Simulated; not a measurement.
An unnamed-code run. Input:

Unnamed-code input:
```yaml
crystal:
  lattice:
    - [6.4164250802, 0.0, 0.0]
    - [0.0, 3.8807032775, 0.0]
    - [0.0, 0.0, 7.2185103437]
  atoms:
    - { symbol: Hf, position: [0.5097388279, 0.25, 0.6926172958] }
    - { symbol: Hf, position: [0.4902611721, 0.75, 0.3073827042] }
    - { symbol: Hf, position: [0.9902611721, 0.75, 0.1926172958] }
    - { symbol: Hf, position: [0.0097388279, 0.25, 0.8073827042] }
    - { symbol: Si, position: [0.2795868228, 0.25, 0.1014004157] }
    - { symbol: Si, position: [0.7204131772, 0.75, 0.8985995843] }
    - { symbol: Si, position: [0.2204131772, 0.75, 0.6014004157] }
    - { symbol: Si, position: [0.7795868228, 0.25, 0.3985995843] }
    - { symbol: Cu, position: [0.8308260784, 0.75, 0.5767163698] }
    - { symbol: Cu, position: [0.1691739216, 0.25, 0.4232836302] }
    - { symbol: Cu, position: [0.6691739216, 0.25, 0.0767163698] }
    - { symbol: Cu, position: [0.3308260784, 0.75, 0.9232836302] }
kpoints:
  mp_grid: { grid: [7, 11, 6] }
  band_path:
    path:
      - [[0.0, 0.0, 0.0], [0.5, 0.0, 0.0], [0.5, 0.5, 0.0], [0.0, 0.5, 0.0], [0.0, 0.0, 0.0], [0.0, 0.0, 0.5], [0.5, 0.0, 0.5], [0.5, 0.5, 0.5], [0.0, 0.5, 0.5], [0.0, 0.0, 0.5]]  # Γ-X-S-Y-Γ-Z-U-R-T-Z
      - [[0.5, 0.0, 0.0], [0.5, 0.0, 0.5]]  # X-U
      - [[0.0, 0.5, 0.0], [0.0, 0.5, 0.5]]  # Y-T
      - [[0.5, 0.5, 0.0], [0.5, 0.5, 0.5]]  # S-R
    npoints: 9
hamiltonian:
  xc: r2scan
  pseudopotentials: { kind: paw }
scf:
  n_extra_bands: 24
  convergence: { dr2_threshold: 0.0000000001 }
  occupations: { method: gaussian, width: 0.05 }
checkpoint: { write: metal.run }
output:
  forces: true
  stress: true
  eigenvalues: true
  cutoff_correction: 700 eV
  dos:
    e_range: [-15.0, 12.0]
    de: 0.05
    nscf_kmesh: { grid: [10, 16, 9] }
    projected: { site_lists: { cell: [Cu, Hf, Si] } }
```

Output (shortened):

```
Pseudopotentials: kind: paw
Pseudopotential: Hf, paw, valence charge 26
Pseudopotential: Si, paw, valence charge 4
Pseudopotential: Cu, paw, valence charge 19
Functional definition: r2SCAN
Crystal: 12 atoms, lattice volume = 179.743 Å³
Basis set: ecut = 500 eV, 4543 PW (Γ), exchange–correlation on 192×120×216 points (64 copies of the dense FFT grid, shifted against one another)
Bands: 122, of which v1, the nominal top of the filled ones, is band 98 counted from 1 (97 counted from 0)
Symmetry: 8 space group operations
Space group: Pnma (ITA 62), of the structure as read, at distance tolerance 5.6e-5 Å
k-points: 96 of 462
PAW frozen core: Hf, regenerated for the run's functional
PAW frozen core: Si, regenerated for the run's functional
PAW frozen core: Cu, regenerated for the run's functional
Initial wavefunctions: pseudopotential atomic-orbital guess
Eigensolver: davidson
Functional: x = r2scan, c = r2scan; τ floored in thin density (d = 2e-4 eV/Å³)
SCF iter   1: F=—  HF=-92021.178671 eV  |F-HF|=—  |Δ(HF+E_count)|=         —  Δρ=2.51e-2  dr2=7.94e-1  dr2_τ=1.45e-1  ethr=1.77e-3  ⟨swp⟩=5.4  Hψ=39201  notcnv=0  defer=234
all-band conjugate gradients solve this SCF's bands
preconditioner: auto → Kerker (q_TF=auto, 2.768 Å⁻¹)
SCF iter   2: F=—  HF=-92021.239738 eV  |F-HF|=—  |Δ(HF+E_count)|=   6.11e-2  Δρ=1.62e-2  dr2=2.28e-1  dr2_τ=7.80e-3  ethr=4.05e-4  ⟨swp⟩=2.6  Hψ=23642  notcnv=0  defer=1705
SCF iter   3: F=—  HF=-92021.160688 eV  |F-HF|=—  |Δ(HF+E_count)|=   7.90e-2  Δρ=6.74e-3  dr2=8.44e-2  dr2_τ=7.96e-4  ethr=1.16e-4  ⟨swp⟩=2.0  Hψ=20015  notcnv=0  defer=1705
SCF iter   4: F=—  HF=-92021.149981 eV  |F-HF|=—  |Δ(HF+E_count)|=   1.07e-2  Δρ=2.17e-3  dr2=1.13e-2  dr2_τ=4.40e-4  ethr=4.31e-5  ⟨swp⟩=1.1  Hψ=13332  notcnv=0  defer=1705
SCF iter   5: F=—  HF=-92021.148333 eV  |F-HF|=—  |Δ(HF+E_count)|=   1.65e-3  Δρ=1.47e-3  dr2=2.23e-3  dr2_τ=7.48e-5  ethr=5.78e-6  ⟨swp⟩=2.1  Hψ=16632  notcnv=0  defer=1705
SCF iter   6: F=—  HF=-92021.149350 eV  |F-HF|=—  |Δ(HF+E_count)|=   1.02e-3  Δρ=4.38e-4  dr2=5.27e-4  dr2_τ=1.14e-5  ethr=1.14e-6  ⟨swp⟩=2.0  Hψ=19375  notcnv=0  defer=1705
SCF iter   7: F=—  HF=-92021.149328 eV  |F-HF|=—  |Δ(HF+E_count)|=   2.17e-5  Δρ=2.63e-4  dr2=1.30e-4  dr2_τ=2.89e-7  ethr=2.69e-7  ⟨swp⟩=2.0  Hψ=13642  notcnv=0  defer=1705
SCF iter   8: F=—  HF=-92021.149322 eV  |F-HF|=—  |Δ(HF+E_count)|=   6.18e-6  Δρ=3.74e-5  dr2=3.85e-6  dr2_τ=8.39e-8  ethr=6.65e-8  ⟨swp⟩=2.0  Hψ=13271  notcnv=0  defer=1705
SCF iter  14: F=-92021.149486 eV  HF=-92021.149486 eV  |F-HF|=0.00e0  |Δ(HF+E_count)|=  1.16e-10  Δρ=1.63e-7  dr2=5.06e-11  dr2_τ=4.15e-13  ethr=1.00e-12  ⟨swp⟩=7.7  Hψ=55749  notcnv=0
SCF 1 converged in 14 iterations: F = -92021.149486 eV  dr2 = 5.06e-11
NSCF: frozen V_eff on 112 k-points
NSCF: frozen V_eff on 270 k-points
SCF converged after 14 iterations
Free energy (F): -92021.149486 eV
Harris-Foulkes:  -92021.149486 eV  (|F-HF|=0.00e0)
Internal energy: -92021.143843 eV  (E = F + TS)
E sigma→0 (E₀):  -92021.146664 eV
Entropy (-TS):   -0.005643 eV (-0.470 meV/atom)
Estimated correction to a cutoff of 700 eV: -0.010166 eV
Fermi energy:    17.799792 eV
--- Per-component energies (eV) ---
  E_band       = -1481.293932
  E_kinetic    = 3064.604583
  E_local      = -40101.518676  (includes V_loc(G=0)·N_el)
  E_nonlocal   = -3339.782030
  E_hartree    = 18461.609136
  E_xc         = -1684.861021
  E_vxc        = -1888.173158  (∫ρ·V_xc dr)
  E_paw        = -36574.849795  (= ΣΔE_a)
  E_vpaw       = 3757.039736  (= ΣTr[D̂ρ^β])
  E_aug_tail   = 0.000609  (compensation charges beyond the density's cutoff)
  E_vtau       = 103.316226  (kinetic-family band-sum trace: ∫τ·v_τ [+ j·A + Jᵃ·Aᵃ] dr)
  E_ewald      = -31846.122572
  E_core_change = -0.224077  (= ΣΔE_core)
  E_smearing   = -0.005643  (= −TS)
  E_closure    = 0.000000  (closes the sum)
  Σ components = -92021.149486   (vs F -92021.149486, Δ=0.00e0)
  [band-id]    e_kinetic+e_local+e_nonlocal+2·e_hartree+e_vxc+e_vpaw+e_augmentation_tail+e_vtau = -1481.294438   (vs E_band -1481.293932, Δ=-5.06e-4)
--- Forces (eV/Å), atoms counted from 1 ---
  atom   1  Hf    -0.00099946     0.00000000    -0.00241795
  atom   2  Hf     0.00099946     0.00000000     0.00241795
  atom   3  Hf     0.00099946     0.00000000    -0.00241795
  atom   4  Hf    -0.00099946     0.00000000     0.00241795
  atom   5  Si    -0.00858680     0.00000000    -0.00379640
  atom   6  Si     0.00858680     0.00000000     0.00379640
  atom   7  Si     0.00858680     0.00000000    -0.00379640
  atom   8  Si    -0.00858680     0.00000000     0.00379640
  atom   9  Cu    -0.00097618     0.00000000    -0.00092892
  atom  10  Cu     0.00097618     0.00000000     0.00092892
  atom  11  Cu     0.00097618     0.00000000    -0.00092892
  atom  12  Cu    -0.00097618     0.00000000     0.00092892
  max |Σ_I F_I| component: 1.91e-17 eV/Å
--- Stress (GPa, compression-positive) ---
       -0.005699       0.000000       0.000000
        0.000000      -0.007086       0.000000
        0.000000       0.000000       0.007671
  P = ⅓ Tr σ = -0.0017 GPa (-0.017 kbar)
  The stress holds the Pulay correction. Without it, at fixed plane waves, as pw.x and ABINIT print it: P = -0.0380 GPa
  The stress includes an estimate of the error left by incomplete SCF convergence (largest component 0.0000 GPa).
--- Band table (eV; the first three rows and the last of 96) ---
  k-point 0: bands = ["-99.6816", "-99.6816", "-99.6814", "-99.6814", "-55.5325", "-55.5325", "-55.5324", "-55.5324", "-55.5154", "-55.5154", "-55.5137", "-55.5137", "-55.4102", "-55.4101", "-55.4076", "-55.4076", "-45.8700", "-45.8609", "-45.8573", "-45.8484", "-14.0322", "-14.0096", "-13.9929", "-13.9835", "-13.9555", "-13.9203", "-13.8941", "-13.8593", "-13.8418", "-13.8312", "-13.7354", "-13.7081", "5.6479", "5.6572", "5.6614", "5.6626", "5.6698", "5.6709", "5.6757", "5.6774", "5.6800", "5.6823", "5.6829", "5.6867", "5.6877", "5.6931", "5.6937", "5.6965", "5.6981", "5.7017", "5.7022", "5.7027", "5.7036", "5.7138", "5.7148", "5.7166", "5.7170", "5.7180", "5.7198", "5.7230", "5.9353", "8.3302", "8.4572", "8.8925", "10.9650", "11.2931", "12.5257", "12.5295", "12.5416", "12.7689", "13.0010", "13.0061", "13.2101", "13.2826", "13.4516", "13.4700", "13.5330", "13.5418", "13.7398", "13.7718", "13.8686", "13.8958", "13.9289", "13.9733", "14.1401", "14.2570", "14.4437", "14.9210", "15.2835", "15.7431", "16.0055", "16.2471", "16.3232", "16.8423", "17.0738", "17.1821", "17.9256", "18.4541", "18.5517", "18.7529", "18.8009", "19.0797", "19.3162", "19.8910", "20.5033", "20.5444", "20.8064", "21.2937", "21.4225", "21.4765", "22.0422", "22.2312", "22.3870", "22.6334", "23.0884", "23.3290", "23.7036", "24.0274", "24.2640", "24.5869", "25.0681", "25.3241"]
  k-point 1: bands = ["-99.6816", "-99.6816", "-99.6814", "-99.6814", "-55.5325", "-55.5325", "-55.5324", "-55.5324", "-55.5154", "-55.5154", "-55.5137", "-55.5137", "-55.4102", "-55.4101", "-55.4076", "-55.4076", "-45.8696", "-45.8623", "-45.8558", "-45.8488", "-14.0301", "-14.0082", "-13.9943", "-13.9836", "-13.9539", "-13.9248", "-13.8896", "-13.8608", "-13.8424", "-13.8329", "-13.7334", "-13.7098", "5.6538", "5.6589", "5.6607", "5.6637", "5.6701", "5.6711", "5.6757", "5.6769", "5.6800", "5.6820", "5.6831", "5.6868", "5.6874", "5.6918", "5.6947", "5.6969", "5.6980", "5.7012", "5.7028", "5.7038", "5.7039", "5.7137", "5.7139", "5.7165", "5.7168", "5.7185", "5.7196", "5.7229", "6.0186", "7.8396", "8.7770", "8.9049", "10.9695", "11.5797", "12.3733", "12.4771", "12.5365", "12.7863", "12.9722", "13.0355", "13.2154", "13.2537", "13.4312", "13.5049", "13.5445", "13.5492", "13.7263", "13.7637", "13.8872", "13.9343", "13.9388", "13.9594", "14.1402", "14.3107", "14.5662", "14.6006", "15.4113", "15.8261", "16.0389", "16.1804", "16.2680", "16.8398", "17.0238", "17.0813", "17.5960", "18.2779", "18.4320", "18.7106", "19.0566", "19.4211", "19.6042", "19.7232", "20.5280", "20.7434", "20.8238", "21.1134", "21.2786", "21.4046", "22.0961", "22.2055", "22.5606", "22.7538", "23.5764", "23.6175", "23.7369", "23.8204", "24.3720", "24.7812", "24.8571", "24.9308"]
  k-point 2: bands = ["-99.6816", "-99.6816", "-99.6814", "-99.6814", "-55.5325", "-55.5325", "-55.5324", "-55.5324", "-55.5154", "-55.5154", "-55.5137", "-55.5137", "-55.4101", "-55.4101", "-55.4076", "-55.4076", "-45.8685", "-45.8647", "-45.8535", "-45.8498", "-14.0242", "-14.0091", "-13.9940", "-13.9850", "-13.9493", "-13.9335", "-13.8810", "-13.8654", "-13.8430", "-13.8372", "-13.7281", "-13.7144", "5.6574", "5.6600", "5.6639", "5.6653", "5.6709", "5.6715", "5.6755", "5.6758", "5.6803", "5.6814", "5.6841", "5.6867", "5.6872", "5.6900", "5.6958", "5.6977", "5.6978", "5.7000", "5.7043", "5.7045", "5.7059", "5.7116", "5.7139", "5.7156", "5.7174", "5.7190", "5.7196", "5.7222", "6.2773", "7.2423", "8.9364", "8.9411", "11.1695", "12.0138", "12.1116", "12.4377", "12.4692", "12.8427", "12.8766", "13.0766", "13.1141", "13.3349", "13.3425", "13.5522", "13.5879", "13.6031", "13.6896", "13.7379", "13.8682", "13.9146", "13.9847", "14.0379", "14.1342", "14.2775", "14.3932", "14.9939", "15.0197", "16.0768", "16.1280", "16.2865", "16.2874", "16.4682", "16.8141", "17.0231", "17.1373", "17.7281", "18.6391", "19.1606", "19.2035", "19.4100", "19.5274", "20.2350", "20.5970", "20.7130", "20.9281", "21.0151", "21.0943", "21.5825", "21.8490", "22.3224", "23.1926", "23.2576", "23.2742", "23.9078", "23.9170", "24.1392", "24.4303", "24.5891", "24.6208", "24.7752"]
  k-point 95: bands = ["-99.6815", "-99.6815", "-99.6815", "-99.6815", "-55.5324", "-55.5324", "-55.5324", "-55.5324", "-55.5149", "-55.5149", "-55.5147", "-55.5147", "-55.4090", "-55.4090", "-55.4087", "-55.4087", "-45.8594", "-45.8594", "-45.8563", "-45.8563", "-14.0207", "-14.0207", "-14.0109", "-14.0109", "-13.9157", "-13.9157", "-13.8870", "-13.8870", "-13.8452", "-13.8452", "-13.8076", "-13.8076", "5.6671", "5.6671", "5.6682", "5.6682", "5.6751", "5.6751", "5.6768", "5.6768", "5.6810", "5.6810", "5.6820", "5.6820", "5.6894", "5.6894", "5.6908", "5.6908", "5.7012", "5.7012", "5.7034", "5.7034", "5.7042", "5.7042", "5.7077", "5.7077", "5.7272", "5.7272", "5.7291", "5.7291", "8.6204", "8.6204", "8.8382", "8.8382", "11.1198", "11.1198", "11.5223", "11.5223", "13.1343", "13.1343", "13.2152", "13.2152", "13.4180", "13.4180", "13.4812", "13.4812", "13.6957", "13.6957", "13.7200", "13.7200", "13.8221", "13.8221", "13.8849", "13.8849", "14.0672", "14.0672", "14.1928", "14.1928", "15.1316", "15.1316", "15.2867", "15.2867", "16.1005", "16.1005", "16.3124", "16.3124", "17.1461", "17.1461", "17.5732", "17.5732", "19.9052", "19.9052", "20.2189", "20.2189", "20.9276", "20.9276", "21.2565", "21.2565", "21.6883", "21.6883", "22.1126", "22.1126", "22.5232", "22.5232", "22.9489", "22.9489", "24.3871", "24.3871", "24.9624", "24.9624", "25.7510", "25.7510"]
  band table: 122 of 122 bands, residual norms ≤ 1.0e-3 eV
```

Cost: very roughly 13 core-minutes on shared cores.

The workflow started from a Materials Project entry (that database holds measured and hypothetical structures alike); the Crystallography Open Database copy checked does not list it. Its standing as an ambient phase is unchecked. The cell was relaxed with r²SCAN under the symmetry of its start; whether a distortion lowers the energy is not shown. No spin polarisation was allowed. Spin–orbit coupling is left out wherever it is not named.

Potentials: the later of the program's two PAW sets.

The unnamed code is a plane-wave DFT program.
